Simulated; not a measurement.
Relaxed NbN (rock salt):

```
CELL_PARAMETERS angstrom
      0.00000     2.21063     2.21063
      2.21063     0.00000     2.21063
      2.21063     2.21063     0.00000
ATOMIC_POSITIONS crystal
  N  0.00000 0.00000 0.00000
  Nb 0.50000 0.50000 0.50000
```

Two-dimensional scan of atom 1 (N, nearest neighbour Nb at 2.211 Å; its periodic images, 3.1 Å or more away, move with it): u runs along (0.707, 0.707, 0.000), v along (0.000, 0.000, 1.000) (Cartesian). Cell and other atoms are fixed.

These are PBE (plane waves to 420 eV, PAW, scalar-relativistic) values and carry that method's errors. k mesh 15×15×15 (Γ-centred), Fermi-Dirac smearing 0.05 eV. Compression counts positive. Points where atoms come too close for the PAW data are left out (x in tables, blank in figures). With partly filled bands, energies and forces of such displacements shift with the k mesh and the smearing. NbN is run without spin polarisation. NbN was relaxed with its symmetry unable to fall. This is a high-temperature form of NbN. The last digit holds for this mesh only.

Changes of P (GPa) from the point u = 0.000 Å, v = 0.000 Å when one coordinate moves alone (two changes are said to add if the coupling is within 5 % of the smaller one, nearly so within 20 %):

```
point                      change
-------------------------  ------
u = 0.000 Å, v = -0.367 Å   21.26
u = 0.000 Å, v = -0.183 Å    5.01
u = -0.550 Å, v = 0.000 Å   41.35
u = -0.367 Å, v = 0.000 Å   19.08
u = -0.183 Å, v = 0.000 Å    4.85
u = 0.183 Å, v = 0.000 Å     4.85
u = 0.367 Å, v = 0.000 Å    19.08
u = 0.550 Å, v = 0.000 Å    41.35
u = 0.000 Å, v = 0.183 Å     5.01
u = 0.000 Å, v = 0.367 Å    21.26
```

Q: Do the two effects add at u = -0.367 Å, v = -0.183 Å? Give the computed change.

A: The sum of the single changes is 19.08 + (5.01) = 24.09; the calculation gives 22.71, so the coupling contributes -1.38 (over 20 % of the smaller single change, not additive).

Q: Do the two effects add at u = -0.550 Å, v = -0.183 Å? Give the computed change.

A: The sum of the single changes is 41.35 + (5.01) = 46.36; the calculation gives 43.73, so the coupling contributes -2.63 (over 20 % of the smaller single change, not additive).

(A displaced cell: forces are minus the slopes of the energy, force constants its curvatures, and phonons follow from these.)
